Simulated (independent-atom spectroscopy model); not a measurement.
Model calculation of the specular X-ray reflectivity by Parratt recursion with Névot-Croce roughness and Henke factors; no beam divergence or background; θ is the grazing angle of incidence, not 2θ. Photon energy 17479.3 eV (λ = 0.7093 Å).

Q: A film of CuO lies on Si (density 2.33 g/cm³, roughness 0.6 nm). What thickness, density and surface roughness give this curve?

```
θ (°)  log₁₀ R
 0.08    -0.02
 0.11    -0.04
 0.14    -0.12
 0.17    -0.49
  0.2    -1.94
 0.23    -1.69
 0.26    -1.71
 0.29    -2.37
 0.32    -3.67
 0.35    -2.69
 0.38    -2.71
 0.41    -3.25
 0.44    -6.36
 0.47    -3.68
  0.5    -3.52
 0.53    -3.86
 0.56    -4.94
 0.59    -4.72
 0.62    -4.32
 0.65    -4.46
 0.68    -5.02
 0.71    -5.50
 0.74    -5.13
 0.77    -5.11
  0.8    -5.41
 0.83    -5.84
 0.86    -5.85
 0.89    -5.79
 0.92    -5.94
 0.95    -6.23
 0.98    -6.42
 1.01    -6.45
 1.04    -6.55
 1.07    -6.74
  1.1    -6.94
 1.13    -7.07
 1.16    -7.17
 1.19    -7.32
 1.22    -7.50
 1.25    -7.66
 1.28    -7.80
 1.31    -7.95
 1.34    -8.11
 1.37    -8.28
  1.4    -8.44
 1.43    -8.60
 1.46    -8.77
 1.49    -8.94
```

A: The curve was made with thickness 14.8 nm, density 5.69 g/cm³ and roughness 0.99 nm. In a fit the fringe spacing fixes the thickness, the fringe contrast, and the critical angle where the film's is the higher one, the density, and the decay at high angle the roughness. Three successive clear minima on this grid, from 0.56° to 0.86°, give λ/(2Δsin θ) ≈ 14 nm without a refraction correction.
